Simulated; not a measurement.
MgS:
Space group Fm-3m (No. 225); a = 5.182 Å, b = 5.182 Å, c = 5.182 Å, α = 90.00°, β = 90.00°, γ = 90.00°

```json
[
 {"atom": "Mg", "site": "4a", "symmetry": "m-3m", "x": "0.0000", "y": "0.0000", "z": "0.0000"},
 {"atom": "S", "site": "4b", "symmetry": "m-3m", "x": "0.5000", "y": "0.5000", "z": "0.5000"}
]
```
(The calculation used a cell of 2 atoms; values per cell refer to that cell.)

Relaxed with PBEsol. Independent-particle spectrum: no excitons, no local fields, no scissors shift; 0.1 eV broadening; ε₁ of the summed bands alone.

Task: Tabulate the dielectric function from PBEsol (plane waves, PAW).

Result: 

```
E (eV)  ε₁ xx  ε₂ xx
------  -----  -----
0.0      6.04   0.00
0.4      6.06   0.00
0.8      6.12   0.00
1.2      6.22   0.00
1.6      6.38   0.00
2.0      6.59   0.00
2.4      6.89   0.00
2.8      7.30   0.00
3.2      7.88   0.00
3.6      8.82   0.02
4.0      9.98   0.55
4.4     11.97   0.98
4.8     14.41   3.53
5.2     15.87  11.13
5.6     11.31  14.07
6.0      6.10  20.86
6.4     -2.69  12.54
6.8     -1.10   8.02
7.2      1.04   8.70
7.6     -1.14  10.86
8.0     -2.84   9.50
8.4     -5.39   7.26
8.8     -4.59   4.75
9.2     -3.67   3.70
9.6     -3.19   3.26
10.0    -2.83   2.81
10.4    -2.69   2.49
10.8    -2.58   2.16
11.2    -2.34   1.65
11.6    -2.11   1.49
12.0    -1.90   1.11
```

Task: From ε at 4.2 eV (xx: 10.71 + 0.71i), find n, k, the normal reflectivity and the absorption coefficient.

Result: n = 3.27, k = 0.108, R = 28 %, α = 2kE/ħc = 46000 cm⁻¹.

With all bands, ε∞ without local fields is 6.08. DFPT, with local fields, gives 5.53.

Symmetry was held in the PBEsol relaxation; phonons on a q-mesh show no instability.

Potentials: the earlier of the program's two PAW sets. The files were generated under PBE; for other functionals the program regenerates the frozen cores, and for LDA and PBEsol the local potential too.
